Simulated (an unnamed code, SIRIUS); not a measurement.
This is a calculation of TiSe for SIRIUS 7.10.0. 

The input sirius.json:

```json
{
  "control": {
    "processing_unit": "cpu",
    "verbosity": 2,
    "num_bands_to_print": 39,
    "print_forces": true,
    "print_stress": true
  },
  "parameters": {
    "electronic_structure_method": "pseudopotential",
    "xc_functionals": ["XC_GGA_X_PBE_SOL", "XC_GGA_C_PBE_SOL"],
    "gk_cutoff": 9.3,
    "pw_cutoff": 18.6,
    "ngridk": [9, 9, 5],
    "shiftk": [0, 0, 0],
    "smearing": "fermi_dirac",
    "smearing_width": 0.0018374661,
    "num_bands": 39,
    "num_mag_dims": 0,
    "num_dft_iter": 100,
    "energy_tol": 1e-08,
    "density_tol": 1e-06
  },
  "iterative_solver": {
    "type": "davidson",
    "min_tolerance": 1e-09,
    "tolerance_scale": [0.1, 0.25]
  },
  "mixer": {
    "type": "anderson",
    "beta": 0.7,
    "max_history": 8
  },
  "settings": {
    "tol_ne": 1e-10,
    "pseudo_grid_cutoff": 6.5
  },
  "unit_cell": {
    "lattice_vectors": [
      [6.725535277543, 0.0, 0.0],
      [-3.362767638772, 5.82448440446, 0.0],
      [0.0, 0.0, 11.754096495172]
    ],
    "atom_coordinate_units": "lattice",
    "atom_types": ["Se", "Ti"],
    "atom_files": {
      "Se": "Se.json",
      "Ti": "Ti.json"
    },
    "atoms": {
      "Se": [
        [0.6666666667, 0.3333333333, 0.75],
        [0.3333333333, 0.6666666667, 0.25]
      ],
      "Ti": [
        [0.0, 0.0, 0.5],
        [0.0, 0.0, 0.0]
      ]
    }
  }
}
```

Potentials or basis: PseudoDojo 0.4.1 PBEsol standard (scalar relativistic).

The run is started by

```sh
$ upf_to_json Se.upf
$ upf_to_json Ti.upf
$ OMP_NUM_THREADS=1 sirius.scf --input=sirius.json --output=out.json --task=0
```

**Question.** Set up the same calculation for the unnamed code. Potentials or basis there: unnamed-code PAW, cutoff 420 eV.

**Answer.** As run (cutoffs and basis follow the program's own potentials, and thresholds, step limits or extra output files can differ):

input.yaml

```yaml
crystal:
  lattice:
    - [3.559, 0.0, 0.0]
    - [-1.7795, 3.0821844121, 0.0]
    - [0.0, 0.0, 6.22]
  atoms:
    - { symbol: Se, position: [0.6666666667, 0.3333333333, 0.75] }
    - { symbol: Se, position: [0.3333333333, 0.6666666667, 0.25] }
    - { symbol: Ti, position: [0.0, 0.0, 0.5] }
    - { symbol: Ti, position: [0.0, 0.0, 0.0] }
hamiltonian:
  xc: pbesol
  pseudopotentials: { kind: paw }
kpoints:
  mp_grid: { grid: [9, 9, 5] }
scf:
  occupations: { method: fermi_dirac, width: 0.05 }
output:
  forces: true
  stress: true
  eigenvalues: true
```

Potentials or basis: unnamed-code PAW.

The run is started by

```sh
$ dft run input.yaml --threads 1 --pin off --max-ram 3584MiB --backend cpu --events-out ev --progress --plain --runs-dir out
```

Both were run:

|  | SIRIUS | unnamed code |
| --- | --- | --- |
| Pressure | -0.7 GPa | -0.6 GPa |

The unnamed code's pressure holds a Pulay term of +0.02 GPa for its cutoff of 420 eV, which the other run lacks.

The unnamed code's potentials were made for PBE.

Where the unnamed code's input types no cutoff or centring, it takes its own default and a Γ-centred mesh.

Pressure is positive in compression.

Wall times with 4 atoms in the input: PBEsol single point in the unnamed code, 4.8 s on one thread of Intel Xeon at 2.3 GHz. The hosts were shared with other jobs. The unnamed code was a development build.
